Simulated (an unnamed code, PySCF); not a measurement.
**Question.** A design asks for mean static polarisability 26 to 40 bohr³ (CAM-B3LYP/def2-TZVP, PySCF); atomisation energy 690 to 970 kcal/mol (CCSD(T)/CBS(cc-pV(T+d)Z,cc-pV(Q+d)Z) + [CCSDT(Q) - CCSD(T)]/cc-pV(D+d)Z + core + X2C, the unnamed code); dipole moment 2.1 to 3 D (CAM-B3LYP/def2-TZVP, PySCF). Which of the computed substances qualify?

**Answer.** One answer among several that fit: 

```csv
substance,mean static polarisability,atomisation energy,dipole moment,conditions
CH3F3Si (SMILES C[Si](F)(F)F),33.1 bohr³,822.6 kcal/mol,2.61 D,"gas phase, geometry ωB97X-D3(BJ)/def2-SVP; electronic, to ground-state atoms. No spin-orbit coupling"
```

Stability and synthesis are not judged here.
